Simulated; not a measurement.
Data:

Al4C3:
```xyz
7
Lattice="1.6660 0.9619 8.3110 -1.6660 0.9619 8.3110 0.0000 -1.9237 8.3110" Properties=species:S:1:pos:R:3 pbc="T T T"
Al     0.0000     0.0000    21.6907
Al     0.0000     0.0000     3.2422
Al     0.0000     0.0000    17.6152
Al     0.0000     0.0000     7.3177
C      0.0000     0.0000    19.5276
C      0.0000     0.0000     5.4053
C      0.0000     0.0000     0.0000
```

This is the HSE06-relaxed structure.

Problem. All from HSE06 in a plane-wave PAW code, unless another level is named. Give the band gap.

Solution. 2.16 eV (indirect).

Problem. What about the smallest direct gap on the standard path?

Solution. 2.90 eV.

Problem. Give the valence-band maximum.

Solution. at Γ.

Problem. Next, the conduction-band minimum?

Solution. at L (3 equivalent valleys).

Space group R-3m. The first step of the workflow began from a Materials Project structure, measured or hypothetical; the Crystallography Open Database files this formula in space group No. 166, but the cells were not matched. Its standing as an ambient phase is unchecked. The cell was relaxed with HSE06 under the symmetry of its start; whether a distortion lowers the energy is not shown. The hybrid was solved on a coarse mesh, the path and, where they were found, the r²SCAN edge points; its band edges are the extreme levels among these.

Potentials: the later of the program's two PAW sets.
